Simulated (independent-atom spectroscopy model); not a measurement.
Ion backscattering of Er₂Ge₅Rh₃

Material: Er₂Ge₅Rh₃, density 9.569 g/cm³ (from a DFT-relaxed cell). Calculated for a thin film: kinematic factor at the mean atomic weight, Rutherford cross section in the laboratory frame with L'Ecuyer screening, area = atoms × cross section. Energy loss, isotope splitting and nuclear resonances are left out, resolution is ideal, and atoms about as light as the ion give no peak.

Input settings:

```yaml
task: "rbs"
elements: ["Er", "Ge", "Rh"]
counts: [2, 5, 3]
density: 9.569   # g/cm^3
ion: "He"
ion_energy: 2.0   # MeV
scattering_angle: 160   # deg
```

Conditions: 2 MeV ⁴He ions, scattering angle 160°.

```
energy (keV)  assignment  relative intensity  kinematic factor  cross section (b/sr)
        1615          Ge                55.6            0.8073                  1.40
        1720          Rh                66.0            0.8599                  2.76
        1823          Er               100.0            0.9113                  6.28
```
